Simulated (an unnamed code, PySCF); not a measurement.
Question: Name substances whose values fall in all of these windows: mean static polarisability 36 to 51 bohr³ (PBE0/def2-TZVPD, PySCF); vertical ionisation energy (to the doublet) 8.8 to 12 eV (CCSD(T)/CBS(def2-TZVPPD,def2-QZVPPD), the unnamed code); highest occupied level -8.4 to -6.4 eV (PBE0/def2-TZVPD, PySCF).

Answer: One answer among several that fit: 

| substance | mean static polarisability | vertical ionisation energy (to the doublet) | highest occupied level | conditions |
|---|---|---|---|---|
| AgCl (SMILES [Cl][Ag]) | 41.0 bohr³ | 10.12 eV | -7.57 eV | gas phase, geometry PBE0-D3(BJ)/def2-TZVPD; geometry B3LYP-D3(BJ)/def2-TZVP (unnamed code). Frozen core, no spin-orbit coupling |
| FIn (SMILES [F][In]) | 41.2 bohr³ | 9.78 eV | -7.61 eV | gas phase, geometry B3LYP-D3(BJ)/def2-TZVP; geometry B3LYP-D3(BJ)/def2-TZVP (unnamed code). Frozen core, no spin-orbit coupling |
| ClGa (SMILES [Cl][Ga]) | 49.6 bohr³ | 9.81 eV | -7.54 eV | gas phase, geometry PBE-D3(BJ)/def2-TZVP; geometry B3LYP-D3(BJ)/def2-TZVP (unnamed code). Frozen core, no spin-orbit coupling |
| AuCl (SMILES [Cl][Au]) | 44.8 bohr³ | 10.60 eV | -8.04 eV | gas phase, geometry B3LYP-D3(BJ)/def2-TZVPD; geometry B3LYP-D3(BJ)/def2-TZVP (unnamed code). Frozen core, no spin-orbit coupling |
| H2Te (SMILES [TeH2]) | 44.1 bohr³ | 9.09 eV | -6.59 eV | gas phase, geometry PBE0-D3(BJ)/def2-TZVPD; geometry B3LYP-D3(BJ)/def2-TZVP (unnamed code). Frozen core, no spin-orbit coupling |

Stability and synthesis are not judged here.
